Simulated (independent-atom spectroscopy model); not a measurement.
Model calculation of the specular X-ray reflectivity by Parratt recursion with Névot-Croce roughness and Henke factors; no beam divergence or background; θ is the grazing angle of incidence, not 2θ. Photon energy 10000 eV (λ = 1.2398 Å).

Task: A film of Au lies on SiO₂ (density 2.2 g/cm³, roughness 0.97 nm). What thickness, density and surface roughness give this curve?

(θ (°), log₁₀ R): (0.070, -0.01), (0.090, -0.02), (0.110, -0.02), (0.130, -0.02), (0.150, -0.03), (0.170, -0.03), (0.190, -0.04), (0.210, -0.04), (0.230, -0.05), (0.250, -0.05), (0.270, -0.06), (0.290, -0.07), (0.310, -0.08), (0.330, -0.09), (0.350, -0.10), (0.370, -0.13), (0.390, -0.17), (0.410, -0.25), (0.430, -0.47), (0.450, -0.73), (0.470, -0.94), (0.490, -1.06), (0.510, -1.27), (0.530, -1.37), (0.550, -1.42), (0.570, -1.79), (0.590, -1.57), (0.610, -1.90), (0.630, -2.01), (0.650, -1.83), (0.670, -2.27), (0.690, -2.25), (0.710, -2.09), (0.730, -2.53), (0.750, -2.56), (0.770, -2.33), (0.790, -2.69), (0.810, -2.92), (0.830, -2.58), (0.850, -2.80), (0.870, -3.28), (0.890, -2.88), (0.910, -2.92), (0.930, -3.46), (0.950, -3.27), (0.970, -3.09), (0.990, -3.46), (1.010, -3.74), (1.030, -3.36), (1.050, -3.49), (1.070, -4.02), (1.090, -3.75), (1.110, -3.63), (1.130, -4.00), (1.150, -4.24), (1.170, -3.90), (1.190, -4.01), (1.210, -4.51), (1.230, -4.31), (1.250, -4.16)

Result: The curve was made with thickness 46.8 nm, density 17.46 g/cm³ and roughness 0.82 nm. In a fit the fringe spacing fixes the thickness, the fringe contrast, and the critical angle where the film's is the higher one, the density, and the decay at high angle the roughness. Three successive clear minima on this grid, from 1.07° to 1.21°, give λ/(2Δsin θ) ≈ 51 nm without a refraction correction.
